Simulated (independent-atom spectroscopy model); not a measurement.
## Simulated characterisation of VCu₃S₄

Density 3.946 g/cm³ (from a cell in the Crystallography Open Database); formula mass 370 g/mol; mass fractions V 13.8 %, Cu 51.5 %, S 34.7 %.

**Neutron scattering length density.** Calculated from tabulated bound coherent scattering lengths (real part) and cross sections, with absorption scaled as 1/v; nuclear scattering only.

Wavelength 10 Å.

```
Scattering length density                                : 2.19 × 10⁻⁶ Å⁻²
Critical q                                               : 0.0105 Å⁻¹
Absorption coefficient                                   : 0.663 cm⁻¹
Incoherent coefficient                                   : 0.0434 cm⁻¹
N × coherent cross section (no crystal structure)        : 0.171 cm⁻¹
1/e length, absorption and incoherent                    : 14.2 mm
X-ray scattering length density at Cu Kα (rₑNΣf₁, Henke) : 30.7 × 10⁻⁶ Å⁻²
```

**Ion backscattering.** Simulated ion backscattering from a thin film (Rutherford cross sections with L'Ecuyer screening, mean atomic weights, no energy loss or resonances); ideal resolution, and atoms about as light as the ion give no peak.

Conditions: 2 MeV ⁴He ions, scattering angle 120°.

```
energy (keV)  assignment  relative intensity  kinematic factor  cross section (b/sr)
        1372           S                40.2            0.6861                 0.578
        1579           V                20.9            0.7896                  1.21
        1655          Cu               100.0            0.8276                  1.92
```
